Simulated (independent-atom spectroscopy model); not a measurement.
## X-ray reflectivity of MgO / MoS₂ / SrTiO₃

Model calculation of the specular X-ray reflectivity by Parratt recursion with Névot-Croce roughness and Henke factors; no beam divergence or background; θ is the grazing angle of incidence, not 2θ. Photon energy 8047.8 eV; layers from the top.

| layer | density (g/cm³) | thickness (nm) | roughness of its top (nm) |
| --- | --- | --- | --- |
| MgO | 3.57 | 3.22 | 0.31 |
| MoS₂ | 4.59 | 7.66 | 0.93 |
| SrTiO₃ | 5.12 | substrate | 0.37 |

(θ (°), log₁₀ R): (0.100, -0.01), (0.150, -0.01), (0.200, -0.02), (0.250, -0.04), (0.300, -0.14), (0.350, -1.19), (0.400, -1.57), (0.450, -1.77), (0.500, -2.00), (0.550, -2.27), (0.600, -2.58), (0.650, -2.88), (0.700, -3.06), (0.750, -3.10), (0.800, -3.12), (0.850, -3.18), (0.900, -3.30), (0.950, -3.46), (1.000, -3.62), (1.050, -3.72), (1.100, -3.75), (1.150, -3.75), (1.200, -3.77), (1.250, -3.82), (1.300, -3.92), (1.350, -4.06), (1.400, -4.21), (1.450, -4.31), (1.500, -4.35), (1.550, -4.36), (1.600, -4.38), (1.650, -4.44), (1.700, -4.53), (1.750, -4.66), (1.800, -4.80), (1.850, -4.89), (1.900, -4.92), (1.950, -4.92), (2.000, -4.93), (2.050, -4.97), (2.100, -5.05), (2.150, -5.16), (2.200, -5.28), (2.250, -5.36), (2.300, -5.39), (2.350, -5.39), (2.400, -5.39), (2.450, -5.43), (2.500, -5.51), (2.550, -5.61), (2.600, -5.72), (2.650, -5.80), (2.700, -5.84), (2.750, -5.84), (2.800, -5.84), (2.850, -5.88), (2.900, -5.95), (2.950, -6.05), (3.000, -6.15), (3.050, -6.24)

The reflectivity stays below one half from 0.35° on. Away from its ends the grid shows no minima deeper than 0.02 in log₁₀ R, and log₁₀ R is -6.2 at 3.05°.
